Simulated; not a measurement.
One stationary structure of Hf. Space group P6₃/mmc (No. 194), hcp (Mg type). All values below come from PBEsol (plane waves to 420 eV, PAW, scalar-relativistic).

Space group P6₃/mmc (No. 194); a = b = 3.159 Å, c = 5.000 Å, α = β = 90.00°, γ = 120.00°

| atom | site | symmetry | x | y | z |
|---|---|---|---|---|---|
| Hf | 2c | -6m2 | 0.3333 | 0.6667 | 0.2500 |

For Hf, the volume per atom is 21.60 Å³, the density comes out as 13.72 g/cm³ and the band gap is no gap (metallic). The density of states at the Fermi level is about 0.70 states/eV/atom (0.05 eV Fermi–Dirac broadening, 17×17×9 k-mesh), the shortest distances comes out as Hf–Hf 3.09 Å and the k-mesh comes out as 17×17×9.

No spin polarisation in the result.

The run could not lose the symmetry of its start.
